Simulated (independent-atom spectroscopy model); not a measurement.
# Neutron scattering length density of ScPd₃

Material: ScPd₃, density 9.672 g/cm³ (from a cell in the Crystallography Open Database). Calculated from tabulated bound coherent scattering lengths (real part) and cross sections, with absorption scaled as 1/v; nuclear scattering only.

Wavelength 0.5 Å.

| Item | Value |
| --- | --- |
| Scattering length density | 4.77 × 10⁻⁶ Å⁻² |
| Critical q | 0.0155 Å⁻¹ |
| Absorption coefficient | 0.214 cm⁻¹ |
| Incoherent coefficient | 0.0764 cm⁻¹ |
| N × coherent cross section (no crystal structure) | 0.515 cm⁻¹ |
| 1/e length, absorption and incoherent | 34.4 mm |
| X-ray scattering length density at Cu Kα (rₑNΣf₁, Henke) | 72.1 × 10⁻⁶ Å⁻² |
